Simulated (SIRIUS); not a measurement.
A self-consistent single point of SnTe (Fm-3m, 8 atoms in the cell; from Materials Project mp-1883, changed as shown).

```yaml
crystal:
  lattice:
    - [6.20985, 0.00000, 0.00000]
    - [0.00000, 6.20985, 0.00000]
    - [0.00000, 0.00000, 6.20985]
  atoms:
    - { symbol: Sn, position: [0.00000, 0.00000, 0.00000] }
    - { symbol: Sn, position: [0.00000, 0.50000, 0.50000] }
    - { symbol: Sn, position: [0.50000, 0.00000, 0.50000] }
    - { symbol: Sn, position: [0.50000, 0.50000, 0.00000] }
    - { symbol: Te, position: [0.50000, 0.00000, 0.00000] }
    - { symbol: Te, position: [0.50000, 0.50000, 0.50000] }
    - { symbol: Te, position: [0.00000, 0.00000, 0.50000] }
    - { symbol: Te, position: [0.00000, 0.50000, 0.00000] }
```

Computed with LDA (PW92), PseudoDojo 0.4 standard norm-conserving LDA (tails mended) pseudopotentials (plane waves; SIRIUS 7.12.0).

SIRIUS settings:

```
setting                                                                                                       value
--------------------------------------  ---------------------------------------------------------------------------
parameters.ngridk                                                                                             4 4 4
parameters.xc_functionals                                                                   [XC_LDA_X, XC_LDA_C_PW]
parameters.gk_cutoff                                                                                   9.072 1/bohr
parameters.pw_cutoff                                                                                  18.144 1/bohr
parameters.smearing                                                                                     fermi_dirac
parameters.smearing_width                                                                             0.00367493 Ha
potentials                              PseudoDojo 0.4 standard norm-conserving LDA (tails mended) pseudopotentials
parameters.electronic_structure_method                                                              pseudopotential
parameters.num_bands                                                                                             72
parameters.num_mag_dims                                                                                           0
parameters.num_dft_iter                                                                                         100
parameters.energy_tol                                                                                      1e-07 Ha
parameters.density_tol                                                                                        1e-06
mixer.type                                                                                                 anderson
mixer.beta                                                                                                      0.7
mixer.use_hartree                                                                                             false
```

Results:

Number of valence electrons: 120
Number of bands: 72
Number of k-points after the program's reduction: 10
Number of plane waves (most at a k-point): 20480
Number of SCF iterations: 24
FFT grid: 72 × 72 × 72
Free energy E − TS: -19936.0903 eV
Pressure: 0.39 GPa

Stress (GPa, positive for compression):
```
0.39  0.00  0.00
0.00  0.39  0.00
0.00  0.00  0.39
```

For comparison: a first run was changed to give this one (lattice scaled by 0.98), and from it to this one the free energy goes down by 12.4 meV/atom and the pressure goes from -2.38 to 0.39 GPa.

Spin-orbit coupling is left out, which matters for bands and gaps with elements this heavy. The structure comes from a collection of computed structures, made at another level of theory; the collection holds predicted forms beside known ones. Its lattice was then scaled. No clean gap shows at this smearing width and mesh (spacing up to 0.25 Å⁻¹); the mesh is coarse for partly filled bands, so the values carry mesh errors. Semi-local functionals can close small gaps.

Cost on one core: roughly 5 core-minutes.

“Tails mended”: in these copies of the files the far tail of each local potential was reset to the Coulomb form.
